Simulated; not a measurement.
Total density of states per atom from PBE (plane waves, PAW), in 0.25 eV bins, energy from the valence-band maximum:

```
E (eV) | states/eV/atom
    -7.85 | ################## 0.27
    -7.60 | ################## 0.26
    -7.35 | ################## 0.27
    -7.10 | #################### 0.29
    -6.85 | ################### 0.28
    -6.60 | ################### 0.28
    -6.35 | ################### 0.28
    -6.10 | ################### 0.28
    -5.85 | ################### 0.28
    -5.60 | ##################### 0.30
    -5.35 | ###################### 0.33
    -5.10 | ######################### 0.36
    -4.85 | ########################### 0.40
    -4.60 | ############################## 0.44
    -4.35 | ########################## 0.38
    -4.10 | ##################### 0.30
    -3.85 | #################### 0.29
    -3.60 | ################### 0.28
    -3.35 | ################### 0.28
    -3.10 | ################## 0.26
    -2.85 | ################### 0.27
    -2.60 | ##################### 0.30
    -2.35 | ################### 0.28
    -2.10 | ################## 0.26
    -1.85 | ##################### 0.31
    -1.60 | ############### 0.23
    -1.35 | ############# 0.18
    -1.10 | ######## 0.12
    -0.85 | ## 0.03
    -0.60 | # 0.02
    -0.35 | # 0.01
    -0.10 |  0.00
     0.15 |  0.00
     0.40 |  0.00
     0.65 |  0.00
     0.90 |  0.00
     1.15 |  0.00
     1.40 |  0.00
     1.65 |  0.00
     1.90 |  0.00
     2.15 |  0.00
     2.40 |  0.00
     2.65 |  0.00
     2.90 | # 0.01
     3.15 | ## 0.03
     3.40 | ###### 0.08
     3.65 | ############### 0.22
     3.90 | ####################### 0.34
     4.15 | ######################### 0.36
     4.40 | ########################### 0.40
     4.65 | ######################### 0.37
     4.90 | ###################### 0.32
     5.15 | ##################### 0.31
     5.40 | ##################### 0.30
     5.65 | ####################### 0.33
     5.90 | ######################## 0.34
     6.15 | ######################## 0.35
     6.40 | ######################### 0.36
     6.65 | ######################### 0.37
     6.90 | ####################### 0.33
     7.15 | ###################### 0.32
     7.40 | ######################## 0.35
     7.65 | ######################### 0.36
```

### Question
Which compound is it?
A) TiC, rock salt
B) SiC, rock salt
C) BC5, P3m1 (Pearson symbol hP6)
D) C, Ibam (C on 8j, C on 4a)

### Answer
D, C, Ibam (C on 8j, C on 4a). Top 1 eV of the valence band: C 2p 97 %. Bottom 1 eV of the conduction band: C 2p 69 %, C 2s 25 %, outside the projected shells 6 %. Projections are on Löwdin-orthogonalised atomic valence shells; empty p or d shells of many metals are not among them.

The start of the workflow was typed in or built on a structure type; neither database checked (COD, Materials Project) lists it. It is not the phase usual at ambient conditions (space group No. 194, 227). Symmetry was held in the PBE relaxation; its stability against distortions is not shown here. The volume moved by 20 % from the start of the relaxation.

Potentials: the earlier of the program's two PAW sets.
